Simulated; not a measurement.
## Property card for TiSi

TiSi (rock salt, Fm-3m), a = b = c = 5.089 Å, α = β = γ = 90.00°; the cell used has 2 atoms.

Space group Fm-3m (No. 225), rock salt; conventional cell a = 5.089 Å, b = 5.089 Å, c = 5.089 Å, α = 90.00°, β = 90.00°, γ = 90.00°.

Method: r²SCAN (plane waves, PAW). Geometry: relaxed at this level of theory. Other levels are named where they apply.

**Cell and energy**

```
Property                                                      Result
-----------------------------------------------------  -------------
Volume per atom                                             16.47 Å³
Density                                                   3.83 g/cm³
Formation energy from the elements (no fitted shifts)  -0.46 eV/atom
```

**Electronic structure**

```
Quantity                                                                    Result
------------------------------------  --------------------------------------------
Electronic character                                             metallic (no gap)
Density of states at the Fermi level  0.18 states/eV per atom (mean over ±0.08 eV)
```

**Mechanics**

```
Item                                                                   Result
-------------------------------------  --------------------------------------
Bulk modulus (Birch–Murnaghan fit)                                    118 GPa
Pressure derivative B′                                                    3.7
Elastic constants (relaxed ions, GPa)        C11 = 250, C12 = 51.4, C44 = 5.3
Mechanical stability                   stable (all eigenvalues of C positive)
```

A made-up cell: these elements were put on the sites of a structure type; neither database checked (COD, Materials Project) lists it. COD files the formula under space group No. 25, so this cell is another polymorph or a model. Its standing as an ambient phase is unchecked. Symmetry was held in the r²SCAN relaxation; whether a distortion lowers the energy is not shown. The run is not spin-polarised. As this level gives no gap, shear constants depend on the k-mesh and smearing (Fermi–Dirac, 0.1 eV here). The references are the lowest solids computed at this level, not always the standard phases.

Potentials: the later of the program's two PAW sets.
